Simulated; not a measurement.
A starting guess for MgB₂:

```
CELL_PARAMETERS angstrom
     -1.52230     1.52230     3.72589
      1.52230    -1.52230     3.72589
      1.52230     1.52230    -3.72589
ATOMIC_POSITIONS crystal
  Mg 0.00000 0.00000 0.00000
  B  0.33530 0.33530 0.00000
  B  0.66470 0.66470 0.00000
```

What pressure and largest force component does the unnamed program at the PBE level (PAW) find here?

-5.3 GPa and 1.36 eV/Å.

Cell and atoms are relaxed under the start's symmetry. What changes?

The volume shrinks by 12.9 % and the energy changes by -507 meV/atom; space group I4/mmm. Structure at the end of this first relaxation, on a coarse k-mesh:
```
CELL_PARAMETERS angstrom
     -1.33603     1.33603     4.21109
      1.33603    -1.33603     4.21109
      1.33603     1.33603    -4.21109
ATOMIC_POSITIONS crystal
  Mg 0.00000 0.00000 0.00000
  B  0.28367 0.28367 0.00000
  B  0.71633 0.71633 0.00000
```

A made-up cell: these elements were put on the sites of a structure type; neither database checked (COD, Materials Project) lists it. It is not the phase usual at ambient conditions (space group No. 191). The PBE relaxation kept the symmetry of its start; whether a distortion lowers the energy is not shown.

Potentials: the later of the program's two PAW sets.
